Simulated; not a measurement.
A relaxation computed with an electronic-structure code, from input to last step.

```yaml
crystal:
  lattice:
    - [5.0790304509, 0.0, 0.0]
    - [-2.5395152255, 4.3985693971, 0.0]
    - [0.0, 0.0, 7.4724391233]
  atoms:
    - { symbol: K, position: [0.6666666667, 0.3333333333, 0.7477465716] }
    - { symbol: K, position: [0.6666666667, 0.3333333333, 0.2522534284] }
    - { symbol: K, position: [0.3333333333, 0.6666666667, 0.0] }
    - { symbol: Na, position: [0.0, 0.0, 0.5] }
    - { symbol: S, position: [0.3333333333, 0.6666666667, 0.5] }
    - { symbol: S, position: [0.0, 0.0, 0.0] }
basis:
  ecutwfc: 420
kpoints:
  mp_grid: { grid: [6, 6, 4] }
hamiltonian:
  xc: pbe
  dispersion: d3bj
scf:
  occupations: { method: gaussian, width: 0.02 }
output:
  forces: true
  stress: true
  eigenvalues: true
relax:
  adjacent_minimum: "off"
  f_tol: 0.005
  max_steps: 50
  cell: { stress_tol: 0.05 }
```

```bash
dft run input.yaml --threads 1 --pin off --max-ram 2560MiB --backend cpu --events-out ev --progress --plain --runs-dir out
```

These are results of DFT PBE+D3(BJ), scalar-relativistic, plane waves, PAW, not measurements.

Of 6 frames 5 are shown, positions in Å and forces in eV/Å; the SCF threshold varies from step to step. Steps run on the plane waves of an earlier cell, with a Pulay correction in the pressure. The basis is chosen afresh for the last frame, the zero of the energies, and at times for earlier ones too; energy and pressure step there, also at an unchanged geometry.

```xyz
6
Lattice="5.0790 0.0000 0.0000 -2.5395 4.3986 0.0000 0.0000 0.0000 7.4724" Properties=species:S:1:pos:R:3:forces:R:3 pbc="T T T" step=1 free_energy_over_end_meV_per_atom=11.75 pressure_GPa=-1.42
K     2.5395    1.4662    5.5875    0.0000    0.0000   -0.0021
K     2.5395    1.4662    1.8849    0.0000    0.0000    0.0021
K     0.0000    2.9324    0.0000    0.0000    0.0000    0.0000
Na    0.0000    0.0000    3.7362    0.0000    0.0000    0.0000
S     0.0000    2.9324    3.7362    0.0000    0.0000    0.0000
S     0.0000    0.0000    0.0000    0.0000    0.0000    0.0000
6
Lattice="5.0263 0.0000 0.0000 -2.5132 4.3529 0.0000 0.0000 0.0000 7.3318" Properties=species:S:1:pos:R:3:forces:R:3 pbc="T T T" step=2 free_energy_over_end_meV_per_atom=4.35 pressure_GPa=-0.66
K     2.5132    1.4510    5.4822    0.0000    0.0000   -0.0009
K     2.5132    1.4510    1.8496    0.0000    0.0000    0.0009
K     0.0000    2.9019    0.0000    0.0000    0.0000    0.0000
Na    0.0000    0.0000    3.6659    0.0000    0.0000    0.0000
S     0.0000    2.9019    3.6659    0.0000    0.0000    0.0000
S     0.0000    0.0000    0.0000    0.0000    0.0000    0.0000
6
Lattice="4.9982 0.0000 0.0000 -2.4991 4.3286 0.0000 0.0000 0.0000 7.0507" Properties=species:S:1:pos:R:3:forces:R:3 pbc="T T T" step=3 free_energy_over_end_meV_per_atom=0.53 pressure_GPa=0.24
K     2.4991    1.4429    5.2712    0.0000    0.0000    0.0026
K     2.4991    1.4429    1.7795    0.0000    0.0000   -0.0026
K     0.0000    2.8857    0.0000    0.0000    0.0000    0.0000
Na    0.0000    0.0000    3.5254    0.0000    0.0000    0.0000
S     0.0000    2.8857    3.5254    0.0000    0.0000    0.0000
S     0.0000    0.0000    0.0000    0.0000    0.0000    0.0000
6
Lattice="5.0167 0.0000 0.0000 -2.5084 4.3446 0.0000 0.0000 0.0000 6.9938" Properties=species:S:1:pos:R:3:forces:R:3 pbc="T T T" step=4 free_energy_over_end_meV_per_atom=0.06 pressure_GPa=0.13
K     2.5084    1.4482    5.2291    0.0000    0.0000    0.0006
K     2.5084    1.4482    1.7647    0.0000    0.0000   -0.0006
K     0.0000    2.8964    0.0000    0.0000    0.0000    0.0000
Na    0.0000    0.0000    3.4969    0.0000    0.0000    0.0000
S     0.0000    2.8964    3.4969    0.0000    0.0000    0.0000
S     0.0000    0.0000    0.0000    0.0000    0.0000    0.0000
6
Lattice="5.0320 0.0000 0.0000 -2.5160 4.3579 0.0000 0.0000 0.0000 6.9647" Properties=species:S:1:pos:R:3:forces:R:3 pbc="T T T" step=6 free_energy_over_end_meV_per_atom=0.00 pressure_GPa=0.00
K     2.5160    1.4526    5.2075    0.0000    0.0000   -0.0002
K     2.5160    1.4526    1.7572    0.0000    0.0000    0.0002
K     0.0000    2.9052    0.0000    0.0000    0.0000    0.0000
Na    0.0000    0.0000    3.4823    0.0000    0.0000    0.0000
S     0.0000    2.9052    3.4823    0.0000    0.0000    0.0000
S     0.0000    0.0000    0.0000    0.0000    0.0000    0.0000
```

Time: 61 s on 1 thread of Arm Neoverse V1, on a shared host, peak memory 0.39 GiB.